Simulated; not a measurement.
## GaReSi: gradients before and after relaxing the atoms

Start: a COD entry, atoms as given.

```cif
data_GaReSi
_symmetry_space_group_name_H-M 'P4/nmm:1'
_symmetry_Int_Tables_number 129
_cell_length_a 3.1942
_cell_length_b 3.1942
_cell_length_c 8.0540
_cell_angle_alpha 90.000
_cell_angle_beta 90.000
_cell_angle_gamma 90.000
loop_
_atom_site_label
_atom_site_type_symbol
_atom_site_symmetry_multiplicity
_atom_site_Wyckoff_symbol
_atom_site_fract_x
_atom_site_fract_y
_atom_site_fract_z
Ga Ga 2 c 0.5000 0.0000 0.9146
Si Si 2 c 0.0000 0.5000 0.4152
Re Re 2 c 0.0000 0.5000 0.7306
```

One atom of each set is listed.

Computed with an electronic-structure code: DFT, PBE, plane waves and PAW, scalar-relativistic, 420 eV cutoff, Γ-centred 10×10×4 k-points, Fermi–Dirac smearing 0.05 eV.

The largest force at the start is 0.16 eV/Å. Relaxing the ions at fixed cell moves them by 0.008 Å at most (atom 5, Re) and 0.005 Å rms.

```csv
site,moved (Å),first shell before,first shell after,V_zz before (10²¹ V/m²),η before
Ga,0.001,"8 Ga at 2.64–3.19 Å, 1 Si at 2.66 Å, 5 Re at 2.70–2.86 Å","8 Ga at 2.65–3.19 Å, 1 Si at 2.66 Å, 5 Re at 2.70–2.87 Å",-3.10,0.00
Si,0.002,"5 Re at 2.54–2.55 Å, 4 Si at 2.64 Å, 1 Ga at 2.66 Å","5 Re at 2.53–2.54 Å, 4 Si at 2.64 Å, 1 Ga at 2.66 Å",-1.51,0.00
Re,0.008,"5 Si at 2.54–2.55 Å, 5 Ga at 2.70–2.86 Å, 4 Re at 3.19 Å","5 Si at 2.53–2.54 Å, 5 Ga at 2.70–2.87 Å, 4 Re at 3.19 Å",-19.13,0.00
```

**Question.** How do the gradients change?

**Answer.** 

| site | V_zz after | η after | change of V_zz |
| --- | --- | --- | --- |
| Ga | -3.04 | 0.00 | +0.06 |
| Si | -1.58 | 0.00 | -0.07 |
| Re | -19.11 | 0.00 | +0.02 |

The largest change of V_zz is on Si, from -1.51 to -1.58. In per cent, |V_zz| changes by -2 on Ga, +5 on Si, 0 on Re (all sites that start above 0.5).

Spin–orbit coupling is left out, which by the program's warning shifts gradients at and beside heavy atoms such as Re by some per cent, and by up to a factor of two. With a gap of 0.16 eV under a smearing of 0.05 eV the band edges are partly filled, so small gradients can hang on the smearing and the k-mesh.

Of two timed runs behind this (inputs of 6 atoms), the shorter needed 15 s of wall time and the longer 41 s, on one thread of Arm Neoverse V2. Launch command: `dft run input.yaml --threads 1 --pin off --max-ram 3072MiB --backend cpu --events-out ev --progress --plain --runs-dir out`. The hosts were shared, and the program was a development build.
